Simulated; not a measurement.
Relaxed sheet of W₂NO₂ (a trial structure of the M2XT2 hcp type):

```yaml
crystal:
  lattice:
    - [2.85750, 0.00000, 0.00000]
    - [-1.42875, 2.47467, 0.00000]
    - [0.00000, 0.00000, 34.00000]
  periodic: [true, true, false]
  atoms:
    - { symbol: W, position: [0.33333, 0.66667, 0.54218] }
    - { symbol: W, position: [0.66667, 0.33333, 0.45782] }
    - { symbol: N, position: [0.00000, 0.00000, 0.50000] }
    - { symbol: O, position: [0.00000, 0.00000, 0.57774] }
    - { symbol: O, position: [0.00000, 0.00000, 0.42226] }
```

These are results of DFT PBE+D3(BJ), scalar-relativistic, plane waves, PAW, not measurements. Plane waves to 420 eV, a k mesh through Γ of 15×15×1 on the computed 5-atom cell and Gaussian smearing (0.10 eV); no spin polarisation. The sheet is isolated along c (Coulomb cut-off).

Atoms relax at each strain; stress is positive in compression. Unstrained: gap none (metal or semimetal), thickness 5.286 Å.

Under biaxial strain:

```
strain (%)  ΔE (meV/cell)  σxx (N/m)  σyy (N/m) gap thickness (Å)
        -4          384.8      24.57      24.57  none (metal or semimetal)          5.462
        -2              ?          ?          ?                          ?              ?
        +2           85.9      -9.66      -9.66  none (metal or semimetal)          5.207
        +4          341.7     -18.16     -18.16  none (metal or semimetal)          5.141
        +7          996.9     -28.00     -28.00  none (metal or semimetal)          5.050
```

Problem. Fill in the missing row.

Solution. ΔE (meV/cell): 86.2, σxx (N/m): 10.65, σyy (N/m): 10.65, gap: none (metal or semimetal), thickness (Å): 5.382.

Spin-orbit coupling is left out, which matters for the bands of heavy elements. Spin polarisation was left out, and a magnetic state may lie lower.

Wall time of the runs with 5 atoms in the input, where recorded: PBE+D3(BJ) relaxation (5 runs), 36 to 58 s each; PBE+D3(BJ) cell relaxation, 57 s. They ran on one thread (processor not recorded). This isn't a like-for-like benchmark. The program was a development build.
